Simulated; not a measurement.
Relaxed-ion elastic tensor of GeSe in space group Pnma (No. 62; Ge on 4c, Se on 4c) in GPa (Voigt order), DFT-r²SCAN with PAW potentials; density 5.15 g/cm³, 24.45 Å³ per atom.

```
25.5  20.7  12.5   0.0   0.0   0.0
20.7  82.6  16.3   0.0   0.0   0.0
12.5  16.3  28.4   0.0   0.0   0.0
 0.0   0.0   0.0  20.1   0.0   0.0
 0.0   0.0   0.0   0.0  13.0   0.0
 0.0   0.0   0.0   0.0   0.0  21.1
```

Problem. Is the crystal mechanically stable?

Solution. Yes: the smallest eigenvalue of C is 13.0 GPa.

Problem. Work out the Voigt, Reuss and Hill averages.

Solution. K_V = 26.2, K_R = 19.6, K_H = 22.9; G_V = 16.6, G_R = 13.2, G_H = 14.9 GPa.

Problem. Give Young's modulus, Poisson's ratio, Pugh's ratio and the universal anisotropy index.

Solution. E = 9KG/(3K + G) = 36.8 GPa; ν = 0.23; K/G = 1.53 (brittle by the Pugh limit of 1.75); A_U = 5G_V/G_R + K_V/K_R − 6 = 1.62.

Problem. Estimate the sound speeds and the Debye temperature.

Solution. v_l = √((K + 4G/3)/ρ) = 2880 m/s, v_t = √(G/ρ) = 1700 m/s, mean 1890 m/s; Θ = (h/k)(3n/4πV)^(1/3) v_m = 194 K.

Problem. How much does each axis shrink under pressure?

Solution. Linear compressibilities β_i = Σ_j S_ij (j = 1 to 3): x 27, y 0.72, z 23 per TPa.

The r²SCAN relaxation kept the symmetry of its start. The volume moved by 50 % from the start of the relaxation.

Potentials: the later of the program's two PAW sets.
